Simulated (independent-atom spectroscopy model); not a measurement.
X-ray reflectivity of ZnO / SiC

Simulated: specular X-ray reflectivity by Parratt recursion with Névot-Croce roughness and Henke factors; no beam divergence or background; θ is the grazing angle of incidence, not 2θ. Photon energy 8047.8 eV; layers from the top.

```
layer  density (g/cm³)  thickness (nm)  roughness of its top (nm)
  ZnO             5.22            11.1                       0.73
  SiC             3.21       substrate                       0.96
```

```tsv
θ (°)	log₁₀ R
0.1	-0.01
0.15	-0.01
0.2	-0.02
0.25	-0.03
0.3	-0.27
0.35	-0.61
0.4	-1.08
0.45	-1.69
0.5	-2.24
0.55	-2.30
0.6	-2.25
0.65	-2.32
0.7	-2.51
0.75	-2.80
0.8	-3.15
0.85	-3.44
0.9	-3.49
0.95	-3.45
1	-3.48
1.05	-3.59
1.1	-3.78
1.15	-4.04
1.2	-4.30
1.25	-4.45
1.3	-4.48
1.35	-4.49
1.4	-4.56
1.45	-4.70
1.5	-4.88
1.55	-5.10
1.6	-5.29
1.65	-5.41
1.7	-5.48
1.75	-5.55
1.8	-5.65
1.85	-5.79
1.9	-5.97
1.95	-6.16
2	-6.32
2.05	-6.45
2.1	-6.55
2.15	-6.65
2.2	-6.78
2.25	-6.94
2.3	-7.11
2.35	-7.28
2.4	-7.44
2.45	-7.58
2.5	-7.71
2.55	-7.85
2.6	-8.00
2.65	-8.16
2.7	-8.33
2.75	-8.50
2.8	-8.66
2.85	-8.82
2.9	-8.98
```

The reflectivity stays below one half from 0.35° on. Away from its ends the grid shows 2 minima deeper than 0.02 in log₁₀ R, and log₁₀ R is -9.0 at 2.9°.
